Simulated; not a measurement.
The relaxed structure here is a generated cell of VO2: the first start was made by placing the elements on the sites of a structure type, and the end was not matched to a known phase here, so it may be hypothetical. Known forms of VO2 include space group No. 136.

A relaxed structure of VO2. All values below come from PBEsol (plane waves to 420 eV, PAW, scalar-relativistic).

```
CELL_PARAMETERS angstrom
      4.75866     0.00000     0.00000
     -2.37933     4.12112     0.00000
      0.00000     0.00000     4.31306
ATOMIC_POSITIONS crystal
  O  0.32982 0.32982 0.25529
  O  0.67018 0.00000 0.25529
  O  0.00000 0.67018 0.25529
  O  0.00000 0.32982 0.74471
  O  0.67018 0.67018 0.74471
  O  0.32982 0.00000 0.74471
  V  0.00000 0.00000 0.00000
  V  0.66667 0.33333 0.50000
  V  0.33333 0.66667 0.50000
```

Question: Determine the symmetry and give the standard cell with its independent sites.

Answer: Space group P-31m (No. 162); a = b = 4.7587 Å, c = 4.3131 Å, α = β = 90.00°, γ = 120.00°

```csv
atom,site,symmetry,x,y,z
O,6k,..m,0.3298,0.3298,0.2553
V,1a,-3.m,0.0000,0.0000,0.0000
V,2d,3.2,0.3333,0.6667,0.5000
```

This is the AFLOW prototype AB2_hP9_162_ad_k (as in V2N).

Question: Give the shortest distances between elements (the closest pairs, up to four, under 3.6 Å).

Answer: O–V 1.91 Å; O–O 2.63 Å; V–V 2.75 Å.

```yaml
volume_per_atom: 9.40 Å³
band_gap: "no gap: a half-metal at this level (one spin channel is gapped at the Fermi level)"
Density of states at the Fermi level: about 0.40 states/eV/atom (0.05 eV Fermi–Dirac broadening, 11×11×11 k-mesh)
magnetic_moment: net 0.33 μB/atom, ferromagnetic
```

Spin state reached: ferromagnetic (net 0.33 μB/atom), from parallel starting moments; other spin orders were not run from this start. No Hubbard U is applied.

The run could not lose the symmetry of its start: the end is stationary, and may be a saddle point rather than a minimum.
